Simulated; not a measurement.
Task: Ca (bcc (W type), Im-3m) is relaxed with the unnamed program at the PBEsol level (PAW). What lattice parameters of the conventional cell result?

Result: a = 4.322 Å.

This is a known high-temperature phase of the composition, computed here at zero pressure and temperature. Symmetry was held in the PBEsol relaxation; whether a distortion lowers the energy is not shown.

Potentials: the later of the program's two PAW sets.
